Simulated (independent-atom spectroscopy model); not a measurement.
Calculated for a thin film: kinematic factor at the mean atomic weight, Rutherford cross section in the laboratory frame with L'Ecuyer screening, area = atoms × cross section. Energy loss, isotope splitting and nuclear resonances are left out, resolution is ideal, and atoms about as light as the ion give no peak. Conditions: 2 MeV ⁴He ions, scattering angle 165°.

Task: Which composition gives this spectrum?

| energy (keV) | relative intensity |
| --- | --- |
| 150 | 3.0 |
| 1040 | 100.0 |

In this model the signal per atom, relative to the largest, is 0.0301 for the peak at 150, 1.00 for the peak at 1040.

A. LiMg₃
B. Li₃Mg
C. LiMg
D. LiMg₅

Result: C. Assignments: 150 Li, 1040 Mg. Intensity over signal per atom gives Li 3.0/0.0301 ≈ 100, Mg 100.0/1.00 ≈ 100, in the ratio 1 : 1.
